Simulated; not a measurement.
Relaxed candidate structures of TiSi2:

A. Pnma (No. 62), oP12; a = 5.797 Å, b = 3.539 Å, c = 8.541 Å, α = 90.00°, β = 90.00°, γ = 90.00°; Ti 4c (0.168, 0.250, 0.876); Si 4c (0.129, 0.250, 0.564); Si 4c (0.149, 0.250, 0.190)

B. Fddd, origin choice 1 (No. 70), oF24, AFLOW prototype A2B_oF24_70_e_a (C54, as in TiSi2); a = 4.806 Å, b = 8.265 Å, c = 8.566 Å, α = 90.00°, β = 90.00°, γ = 90.00°; Si 16f (0.000, 0.337, 0.000); Ti 8a (0.000, 0.000, 0.000)

C. Pbcm (No. 57), oP12; a = 5.914 Å, b = 6.324 Å, c = 4.908 Å, α = β = γ = 90.00°; Ti 4d (0.327, 0.100, 0.250); Si 4d (0.106, 0.456, 0.250); Si 4c (0.689, 0.250, 0.000)

**Question.** Rank these by energy per atom (lowest first), as PBE (plane waves to 420 eV, PAW, scalar-relativistic) gives it.

**Answer.** B (reference), A (+0.07 eV/atom), C (+0.27 eV/atom)

The lowest structure calculated, Cmcm, oS12, AFLOW prototype A2B_oC12_63_2c_c (C49, as in ZrSi2), is not among these; it lies 0.01 eV/atom below the lowest of them.  1 generated cell of layers, chains or molecules, poorly bound without dispersion, is left out. Each run could gain symmetry but not lose that of its start, so entries can be saddle points. B is the known C54 phase of TiSi2, and the Cmcm structure is its known metastable C49 phase; A and C are hypothetical cells, generated by placing TiSi2 on other compounds' structure types. Static energies at zero pressure. Each cell has its own k-point mesh; energy differences are given only to the digits this allows. No spin polarisation in the result.
